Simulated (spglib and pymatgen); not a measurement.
Film: BAsO4, I-4 (No. 82), a = b = 4.4919 Å, c = 6.8119 Å, α = β = γ = 90.00°.

Substrate: CaF2, Fm-3m (No. 225), a = b = c = 5.5160 Å, α = β = γ = 90.00°; face (111).

Task: Find a small coincidence cell for low-index faces of BAsO4 on CaF2 (111), and its misfit.

Result: One answer among several that fit: lattice matching after Zur and McGill, cells up to 250 Å², about 3 % in length and 1 % in angle, strain as put on the film; geometry alone, chemistry at the interface ignored.

| film face | film meshes | substrate meshes | area (Å²) | side 1 (Å) | side 2 (Å) | angle (°) | strain 1 (%) | strain 2 (%) |
|---|---|---|---|---|---|---|---|---|
| (001) | none | – | – | – | – | – | – | – |
| (100) | 6 | 14 | 184.5 | 6.76 | 27.30 | 90.0 | -0.8 | +1.3 |
| (110) | 3 | 5 | 65.9 | 6.76 | 10.32 | 70.9 | -0.8 | +2.0 |
| (101) | none | – | – | – | – | – | – | – |

CaF2: Coordinates from mp-2741 of the Materials Project (computed, not measured).

The structure is the DFT-relaxed one (GGA, GGA+U or r2SCAN) of Materials Project entry mp-3277. Worked out with spglib and pymatgen to 0.01 Å.
